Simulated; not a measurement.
KNbO$_{3}$ (cubic perovskite)

```
KNbO3
1.0
    8.05279     0.00000     0.00000
    4.02640     4.02640     0.00000
    0.00000     0.00000     4.02640
K Nb O
2 2 6
Direct
  0.00000   0.00000   0.00000
  0.50000   0.00000   0.00000
  0.00000   0.50000   0.50000
  0.50000   0.50000   0.50000
  0.75000   0.50000   0.50000
  0.25000   0.50000   0.50000
  0.00000   0.50000   0.00000
  0.50000   0.50000   0.00000
  0.25000   0.00000   0.50000
  0.75000   0.00000   0.50000
```

A phonon eigenvector at M = (0.5, 0.5, 0.0) is frozen into this cell: atom i moves by Q times the vector below, so Q is the largest atomic displacement, in Å. The cell is held. It is one choice among 2 degenerate patterns. (q is in reciprocal vectors of the primitive cell; the cell shown is doubled to hold the pattern.)

```tsv
atom	x	y	z
K1	0.000	-1.000	0.000
K2	0.000	1.000	0.000
Nb3	-0.224	0.000	0.000
Nb4	0.224	0.000	0.000
O7	-0.250	0.000	0.000
O8	0.250	0.000	0.000
```

Atoms not listed stay in place.

All values below come from PBE (plane waves to 420 eV, PAW, scalar-relativistic). k mesh 8×8×8 (Γ-centred), Fermi-Dirac smearing 0.05 eV. KNbO3 is run without spin polarisation. KNbO3 was relaxed with its symmetry unable to fall. This is a high-temperature form of KNbO3.

At one point of the scan the forces (eV/Å) are:

```csv
atom,Fx,Fy,Fz
K1,0.000,0.983,0.000
K2,0.000,-0.983,0.000
Nb3,0.539,0.000,0.000
Nb4,-0.539,0.000,0.000
O5,0.000,0.000,0.000
O6,0.000,0.000,0.000
O7,0.080,0.000,0.000
O8,-0.080,0.000,0.000
O9,0.000,0.000,0.000
O10,0.000,0.000,0.000
```

### Question
Which point is it?
A) Q = 0.187 Å
B) Q = 0.280 Å
C) Q = 0.140 Å
D) Q = 0.093 Å

### Answer
B, Q = 0.280 Å

(A displaced cell: forces are minus the slopes of the energy, force constants its curvatures, and phonons follow from these.)
